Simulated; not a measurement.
Settings compared: CaCrF$_{6}$

Run with:

```bash
dft run input.yaml --threads 1 --pin off --max-ram 2560MiB --backend cpu --events-out ev --progress --plain --runs-dir out
```

Input:

```yaml
crystal:
  lattice:
    - [2.65329223, 1.53187847, 4.69166309]
    - [-2.65329223, 1.53187847, 4.69166309]
    - [0.0, -3.06375693, 4.69166309]
  atoms:
    - { symbol: Cr, position: [0.0, 0.0, 0.0], spin: 1.7 }
    - { symbol: Ca, position: [0.5, 0.5, 0.5] }
    - { symbol: F, position: [0.22, 0.63, 0.925] }
    - { symbol: F, position: [0.925, 0.22, 0.63] }
    - { symbol: F, position: [0.63, 0.925, 0.22] }
    - { symbol: F, position: [0.78, 0.37, 0.075] }
    - { symbol: F, position: [0.075, 0.78, 0.37] }
    - { symbol: F, position: [0.37, 0.075, 0.78] }
kpoints:
  mp_grid: { grid: [4, 4, 4], shift: [0, 0, 0] }
magnetization:
  spin_polarized: true
scf:
  occupations: { method: fermi_dirac }
hamiltonian:
  pseudopotentials: { kind: paw }
  xc: r2scan
basis:
  ecutwfc: 500
output:
  forces: true
  stress: true
  eigenvalues: true
relax:
  max_steps: 40
  cell: {}
```

Origin of the cell: a database entry, scaled a little.

The smearing width isn't typed, so it takes its default of 0.1 eV.

Output of this run (shortened):

```
SCF iter   1: F=—  HF=-10074.396475 eV  Δρ=6.50e-2  dr2=1.19e1  dr2_τ=7.40e-2  dr2_m=5.76e-1  M=2.000 μB ∫|m|=2.142 μB  defer=8
SCF iter   2: F=—  HF=-10072.327992 eV  Δρ=2.38e-2  dr2=3.68e0  dr2_τ=3.91e-2  dr2_m=7.56e-3  M=2.000 μB ∫|m|=2.136 μB  defer=42  κ⁻¹=1.0e0(r=1)
SCF iter   3: F=—  HF=-10071.953135 eV  Δρ=1.48e-2  dr2=1.89e0  dr2_τ=6.69e-3  dr2_m=1.80e-3  M=2.000 μB ∫|m|=2.140 μB  defer=55  κ⁻¹=3.5e-2(r=2)
SCF iter   4: F=—  HF=-10071.946239 eV  Δρ=9.50e-3  dr2=7.88e-1  dr2_τ=2.86e-3  dr2_m=4.05e-3  M=2.000 μB ∫|m|=2.194 μB  defer=54  κ⁻¹=1.2e-2(r=3)
SCF iter   5: F=—  HF=-10071.728321 eV  Δρ=6.90e-3  dr2=1.90e-1  dr2_τ=3.81e-3  dr2_m=5.46e-4  M=2.000 μB ∫|m|=2.268 μB  defer=56  κ⁻¹=1.8e-3(r=4)
[… 9 lines left out …]
SCF iter  15: F=—  HF=-10071.823957 eV  Δρ=3.12e-5  dr2=2.24e-6  dr2_τ=5.22e-8  dr2_m=4.88e-8  M=2.000 μB ∫|m|=2.217 μB  defer=86  κ⁻¹=1.3e-5(r=8)
SCF iter  16: F=—  HF=-10071.823958 eV  Δρ=1.24e-5  dr2=5.30e-7  dr2_τ=1.10e-8  dr2_m=4.81e-9  M=2.000 μB ∫|m|=2.217 μB  defer=86  κ⁻¹=9.1e-6(r=8)
SCF iter  17: F=—  HF=-10071.823958 eV  Δρ=6.85e-6  dr2=2.47e-7  dr2_τ=3.61e-9  dr2_m=1.10e-9  M=2.000 μB ∫|m|=2.218 μB  defer=86  κ⁻¹=7.6e-6(r=8)
SCF iter  18: F=—  HF=-10071.823958 eV  Δρ=4.04e-6  dr2=3.97e-8  dr2_τ=1.34e-9  dr2_m=3.03e-10  M=2.000 μB ∫|m|=2.218 μB  defer=86  κ⁻¹=4.6e-6(r=8)
SCF iter  19: F=-10071.823958 eV  HF=-10071.823958 eV  Δρ=2.85e-6  dr2=2.40e-8  dr2_τ=6.52e-10  dr2_m=3.99e-11  M=2.000 μB ∫|m|=2.218 μB
relax step   1: F+E_penalty+E_count = -10071.823958 eV  Δ(F+E_penalty+E_count) = +0.000e0 eV  max|allowed force component| = 1.138e0 eV/Å  Δτ_max = 0.0000 Å  P = -7.036 GPa  Ω = 114.416 Å³  ( […]
relax step   2: F+E_penalty+E_count = -10072.071614 eV  Δ(F+E_penalty+E_count) = -2.477e-1 eV  max|allowed force component| = 4.743e-1 eV/Å  Δτ_max = 0.0476 Å  P = -3.240 GPa  Ω = 112.838 Å³ […]
relax step   3: F+E_penalty+E_count = -10072.125401 eV  Δ(F+E_penalty+E_count) = -5.379e-2 eV  max|allowed force component| = 1.052e-1 eV/Å  Δτ_max = 0.0375 Å  P = +0.592 GPa  Ω = 111.698 Å³ […]
relax step   4: F+E_penalty+E_count = -10072.128052 eV  Δ(F+E_penalty+E_count) = -2.651e-3 eV  max|allowed force component| = 1.292e-2 eV/Å  Δτ_max = 0.0098 Å  P = +0.011 GPa  Ω = 112.323 Å³ […]
relax step   5: F+E_penalty+E_count = -10072.128287 eV  Δ(F+E_penalty+E_count) = -2.353e-4 eV  max|allowed force component| = 1.413e-2 eV/Å  Δτ_max = 0.0114 Å  P = -0.048 GPa  Ω = 112.860 Å³ […]
relax step   6: F+E_penalty+E_count = -10072.128190 eV  Δ(F+E_penalty+E_count) = +9.755e-5 eV  max|allowed force component| = 3.714e-3 eV/Å  Δτ_max = 0.0144 Å  P = -0.017 GPa  Ω = 113.594 Å³ […]
relax step   7: F+E_penalty+E_count = -10072.127858 eV  Δ(F+E_penalty+E_count) = +3.319e-4 eV  max|allowed force component| = 3.141e-4 eV/Å  Δτ_max = 0.0132 Å  P = -0.002 GPa  Ω = 114.233 Å³ […]
relax step   8: F+E_penalty+E_count = -10072.127802 eV  Δ(F+E_penalty+E_count) = +5.588e-5 eV  max|allowed force component| = 2.482e-4 eV/Å  Δτ_max = 0.0000 Å  P = +0.003 GPa  Ω = 114.233 Å³  stress off target by 1.79e-2 GPa […]
SCF 8 converged in 7 iterations: F = -10072.127802 eV  dr2 = 2.42e-11
basis re-selected at this cell: Δ(F+E_penalty+E_count) = +5.588e-5 eV, ΔP = +0.004 GPa vs the last step (what re-selecting the basis moved, of the pressure what is left beyond the Pulay corre […]
SCF converged after 7 iterations
Stability not checked: this state was not tested for a lower state beside it, because the mixer in use, unlike msr1, does not test its closes by its own steps (another_mixer; see scf.mixing.algorithm and scf.lower_state_search)
Magnetization: 2.0000 μB (34.0000 up, 32.0000 down)
Absolute magnetization: 2.1627 μB (∫|ρ↑−ρ↓|, with the PAW one-centre terms)
Spin contamination: 0.0185 ħ² per cell (⟨S²⟩ above its minimum at these occupations)
Per-site moments (μB) at R_I (Å): [(1.620949, 0.752528), (0.001788, 0.932900), (0.008924, 0.752528), (0.008924, 0.752528), (0.008924, 0.752528), (0.008924, 0.752528), (0.008924, 0.752528), (0.008924, 0.752528)]
Free energy (F): -10072.127802 eV
Harris-Foulkes:  -10072.127802 eV  (|F-HF|=1.09e-11)
Internal energy: -10072.110254 eV  (E = F + TS)
E sigma→0 (E₀):  -10072.119028 eV
Entropy (-TS):   -0.017548 eV (-2.193 meV/atom)
Fermi energy:    2.395243 eV
--- Per-component energies (eV) ---
  E_band       = -884.602950
  E_kinetic    = 1861.403862
  E_local      = -7270.698704  (includes V_loc(G=0)·N_el)
  E_nonlocal   = 574.681621
  E_hartree    = 2838.819122
  E_xc         = -748.289820
  E_vxc        = -1089.177297  (∫ρ·V_xc dr)
  E_paw        = -3279.442511  (= ΣΔE_a)
  E_vpaw       = -714.331141  (= ΣTr[D̂ρ^β])
  E_aug_tail   = 0.006129  (compensation charges beyond the density's cutoff)
  E_vtau       = 75.874182  (kinetic-family band-sum trace: ∫τ·v_τ [+ j·A + Jᵃ·Aᵃ] dr)
  E_ewald      = -4047.908612
  E_core_change = -0.681342  (= ΣΔE_core)
  E_smearing   = -0.017548  (= −TS)
  Σ components = -10072.127802   (vs F -10072.127802, Δ=0.00e0)
--- Forces (eV/Å), atoms counted from 1 ---
  atom   1  Cr     0.000000     0.000000     0.000000
  atom   2  Ca     0.000000     0.000000     0.000000
  atom   3  F     -0.000039     0.000152     0.000248
  atom   4  F     -0.000112    -0.000110     0.000248
  atom   5  F      0.000151    -0.000042     0.000248
  atom   6  F      0.000039    -0.000152    -0.000248
  atom   7  F      0.000112     0.000110    -0.000248
  atom   8  F     -0.000151     0.000042    -0.000248
  max |Σ_I F_I| component: 1.63e-19 eV/Å
--- Stress (GPa, compression-positive) ---
        0.012809       0.000042      -0.000000
       -0.000042       0.012809      -0.000000
        0.000000      -0.000000      -0.017853
  P = ⅓ Tr σ = 0.0026 GPa (0.026 kbar)
--- Relaxed structure (7 steps of the walk, 7 accepted, 1 SCFs on fresh bases) ---
  F+E_penalty+E_count = -10072.127802 eV   max|allowed force component| = 2.482e-4 eV/Å   (the final SCF, on the basis selected at the relaxed cell)
  cell:  # Å, volume = 114.2330 Å³
    - [2.634799, 1.521202, 4.750134]
    - [-2.634799, 1.521202, 4.750134]
    - [1.590e-19, -3.042404, 4.750134]
  atoms:
    - { symbol: Cr, position: [0.0, 3.263e-19, 0.0] }
    - { symbol: Ca, position: [0.5, 0.5, 0.5] }
    - { symbol: F, position: [0.216330, 0.653886, 0.906549] }
    - { symbol: F, position: [0.906549, 0.216330, 0.653886] }
    - { symbol: F, position: [0.653886, 0.906549, 0.216330] }
    - { symbol: F, position: [0.783670, 0.346114, 0.093451] }
    - { symbol: F, position: [0.093451, 0.783670, 0.346114] }
    - { symbol: F, position: [0.346114, 0.093451, 0.783670] }
```

The same input was run again with these changes:

1. `scf.lower_state_search` default → "off"; `hamiltonian.hubbard` default → { sites: [{ species: Cr, l: d, u_eff: 2.0 }], double_counting: amf }
2. `scf.occupations.width` default → 0.01
3. `scf.occupations.method` fermi_dirac → tetrahedron
4. `hamiltonian.hubbard` default → { sites: [{ species: Cr, l: d, u_eff: -5.0 }] }; `scf.max_iter` default → 100

```json
{"run": "base", "end": "converged", "SCF iterations": "92", "volume (Å³/atom)": "14.28", "max force component (eV/Å)": "0.000", "moment (μB)": "2.00", "ΔE(σ→0) (meV/atom)": "0"}
{"run": "1", "end": "converged", "SCF iterations": "82", "volume (Å³/atom)": "14.20", "max force component (eV/Å)": "0.002", "moment (μB)": "2.00", "ΔE(σ→0) (meV/atom)": "–"}
{"run": "2", "end": "converged", "SCF iterations": "97", "volume (Å³/atom)": "14.28", "max force component (eV/Å)": "0.000", "moment (μB)": "2.00", "ΔE(σ→0) (meV/atom)": "-0.72"}
{"run": "3", "end": "converged", "SCF iterations": "109", "volume (Å³/atom)": "14.28", "max force component (eV/Å)": "0.000", "moment (μB)": "2.00", "ΔE(σ→0) (meV/atom)": "-0.72"}
{"run": "4", "end": "converged", "SCF iterations": "95", "volume (Å³/atom)": "14.39", "max force component (eV/Å)": "0.001", "moment (μB)": "2.00", "ΔE(σ→0) (meV/atom)": "–"}
```

Energies are compared only where functional, datasets, charge and starting cell are the same.

Not properties of the system: run 4 (a negative U).

Caveats of the base run: one start, so the magnetic state may not be the lowest; the relaxation held the start's symmetry, so the end may be a saddle point.

Run 3: forces and stress under tetrahedra may miss the slope of the energy.
Run 4: the k mesh is coarse if the cell is a metal.

The base run took 4 min on 1 thread of Arm Neoverse V1 (shared host), peak memory 0.95 GiB, from the program's own first density.
